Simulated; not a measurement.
Task: Zr$_{2}$Cu (MoSi2 or CaC2 type, space group No. 139) is relaxed with plane-wave PAW PBE. What lattice parameters of the conventional cell result?

Result: a = 3.231 Å, c = 11.203 Å.

Task: Give the free coordinates with the occupied sites.

Result: In one choice of origin and axes:

```json
[
 {"atom": "Zr", "site": "4e", "symmetry": "4mm", "x": "0.0000", "y": "0.0000", "z": "0.3458"},
 {"atom": "Cu", "site": "2a", "symmetry": "4/mmm", "x": "0.0000", "y": "0.0000", "z": "0.0000"}
]
```

Space group I4/mmm (MoSi2 or CaC2 type). The workflow started from a Materials Project entry (that database holds measured and hypothetical structures alike); the Crystallography Open Database files this formula in space group No. 139, but the cells were not matched. Whether it is the stable phase at ambient conditions was not checked. Symmetry was held in the PBE relaxation; whether a distortion lowers the energy is not shown. No spin polarisation was allowed. Axis ratios of metals converge slowly with the k-mesh, so a and c are less sure than the volume.

Potentials: the later of the program's two PAW sets.
